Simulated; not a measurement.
CdGaO3:
```cif
data_CdGaO3
_chemical_formula_sum 'Ga1 Cd1 O3'
_space_group_name_H-M_alt 'P4mm'
_space_group_IT_number 99
_space_group_name_Hall 'P 4 -2'
_cell_length_a 3.39652
_cell_length_b 3.39652
_cell_length_c 5.05495
_cell_angle_alpha 90.000
_cell_angle_beta 90.000
_cell_angle_gamma 90.000
loop_
_atom_site_label
_atom_site_type_symbol
_atom_site_symmetry_multiplicity
_atom_site_Wyckoff_symbol
_atom_site_fract_x
_atom_site_fract_y
_atom_site_fract_z
_atom_site_occupancy
Ga1 Ga 1 b 0.50000 0.50000 0.62844 1
Cd1 Cd 1 a 0.00000 0.00000 0.14425 1
O1 O 2 c 0.00000 0.50000 0.46592 1
O2 O 1 b 0.50000 0.50000 0.98568 1
```

Relaxed with LDA.

**Question.** Decompose the optical modes at the zone centre into irreducible representations, and say which are infrared and Raman allowed.

**Answer.** Point group 4mm: Γ_opt = 3A1 + B1 + 4E. Infrared: A1, E. Raman: A1, B1, E.

**Question.** Assign frequencies (DFPT, DFT-LDA with PAW potentials).

**Answer.** E 18, E 136, A1 182, B1 301, E 312, A1 429, A1 652, E 677 cm⁻¹.

Subscripts of B labels follow the axes of the standard setting.

The start of the workflow was typed in or built on a structure type; neither database checked (COD, Materials Project) lists it. Whether it is the stable phase at ambient conditions was not checked. The cell was relaxed with LDA under the symmetry of its start; whether a distortion lowers the energy is not shown. With an odd number of electrons in the cell and no spin polarisation, the count alone makes it a metal. As this level gives no gap, phonon frequencies hold no LO–TO term and depend on the k-mesh and smearing (Fermi–Dirac, 0.1 eV here).

Potentials: the earlier of the program's two PAW sets. The files were generated under PBE; for other functionals the program regenerates the frozen cores, and for LDA and PBEsol the local potential too.
